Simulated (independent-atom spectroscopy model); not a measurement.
# Angle-resolved photoemission from 2.2 nm Bi₂Se₃ on SrTiO₃

Simulated: angle-resolved photoelectron peak ratio of a uniform film on a substrate, with effective attenuation lengths from TPP-2M inelastic mean free paths (nominal band gaps) corrected for elastic scattering by the single-scattering albedo, Dirac-Hartree-Slater cross sections, magic-angle geometry in the dipole approximation. Angles are from the surface normal. Film Bi₂Se₃ (6.57 g/cm³) on SrTiO₃ (5.12 g/cm³), photon energy 1486.7 eV, peaks Bi 4f7/2 (film) and O 1s (substrate).

Attenuation lengths: 2.27 nm for the film peak in the film, 1.74 nm for the substrate peak in the film and 1.58 nm in the substrate.

The ratio is R = R∞·[1 − exp(−d/(L_f cos θ))]/exp(−d/(L_s cos θ)), with L_f and L_s the first two lengths and R∞ = 1.624 the ratio of the bulk signals, which holds the third.

| emission angle (°) | film/substrate ratio |
| --- | --- |
| 0 | 3.57 |
| 10 | 3.67 |
| 20 | 4.01 |
| 30 | 4.71 |
| 40 | 6.07 |
| 45 | 7.24 |
| 50 | 9.04 |
| 55 | 12.0 |
